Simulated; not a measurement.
From formation energies to a reaction energy: Cd3SeS2

All numbers below come from DFT PBE, scalar-relativistic, plane waves, PAW. Settings: cutoff 420 eV, Γ-centred meshes spaced at most about 0.3 Å⁻¹, and about 0.25 Å⁻¹ or finer for metals (2π included), Gaussian smearing. No spin polarisation.

The zero of energy is the elements' standard structures at the same level; no fitted shifts are applied.

Temperature and zero-point effects are left out. The reference forms of S and Se are held partly by dispersion forces, which this level lacks.

A trial structure of Cd3SeS2 (reached from: random cell; relaxed: space group P4/mmm (No. 123), a = 3.874 Å, c = 9.532 Å) has a formation energy of -0.099 eV/atom. At its composition the lowest mixture among the elements and 6 reference phases computed alike (others may be missing) consists of these:

| phase | source | ΔE_f (eV/atom) |
| --- | --- | --- |
| CdS (P6_3mc) | COD | -0.660 |
| CdSe (F-43m) | Materials Project | -0.633 |

Question: Write the balanced decomposition and find its energy per atom, per formula unit and per mole of formula units.

Answer: Balancing Cd, Se and S gives Cd3SeS2 → 2 CdS + CdSe. The left side holds 6 atoms, and the products take 4/6 (CdS) and 2/6 (CdSe) of them. The mixture therefore lies at 4/6 × (-0.660) + 2/6 × (-0.633) = -0.651 eV/atom. The reaction energy is -0.651 − (-0.099) = -0.552 eV/atom. Times 6 atoms that is -3.312 eV per Cd3SeS2, and times 96.485 it is -320 kJ per mole of Cd3SeS2. Decomposition is downhill, so the trial structure is unstable against this mixture.
